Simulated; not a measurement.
Relaxed polymorphs of Si₂Mo. Computed with r2SCAN (plane waves to 500 eV, PAW, scalar-relativistic). One row is withheld; estimate it from its structure type and the trend of the others.

```
structure                                                        coordination  E − E(first row) (eV/atom)  V (Å³/atom)  gap (eV, no SOC)
---------------------------------------------------------------  ------------  --------------------------  -----------  ----------------
I4/mmm, tI6                                                                 –                        0.00        13.36              0.00
P4₁2₁2, tP12                                                                –                        0.25        14.69              0.06
Cmcm, oS12, AFLOW prototype A2B_oC12_63_2c_c (C49, as in ZrSi2)             –                         ___          ___               ___
Fddd, oF24, AFLOW prototype A2B_oF24_70_e_a (C54, as in TiSi2)              –                        0.09        13.30              0.00
P-6m2, hP9                                                                  –                        0.77        16.45              0.00
C2/m, mS6                                                                   –                        0.93        18.30              0.00
P6₂22, hP9, AFLOW prototype AB2_hP9_180_d_j (C40, as in CrSi2)              –                        0.03        13.30              0.16
```

**Question.** What belongs in the gaps?

**Answer.** 
- Cmcm, oS12, AFLOW prototype A2B_oC12_63_2c_c (C49, as in ZrSi2), E − E(first row) (eV/atom): 0.38
- Cmcm, oS12, AFLOW prototype A2B_oC12_63_2c_c (C49, as in ZrSi2), V (Å³/atom): 14.60
- Cmcm, oS12, AFLOW prototype A2B_oC12_63_2c_c (C49, as in ZrSi2), gap (eV, no SOC): 0.00

The withheld cell: Cmcm (No. 63), oS12, AFLOW prototype A2B_oC12_63_2c_c (C49, as in ZrSi2); a = 3.4427 Å, b = 15.0118 Å, c = 3.3904 Å, α = β = γ = 90.00°; Si 4c (0.000, 0.059, 0.250); Si 4c (0.000, 0.249, 0.750); Mo 4c (0.000, 0.374, 0.250). A dash marks a coordination number that is not given.

Each run could gain symmetry but not lose that of its start, so entries can be saddle points. From databases, or of a type measured for this composition: I4/mmm, tI6; the others are generated cells (placed on structure types, drawn at random, substituted or restacked) that were not matched to a known phase here. Energies are at zero temperature and pressure, without zero-point motion. Each cell has its own k-point mesh; energy differences are given only to the digits this allows. No spin polarisation in the result. Gaps of cells over 8 atoms come from the SCF mesh and high-symmetry points alone.
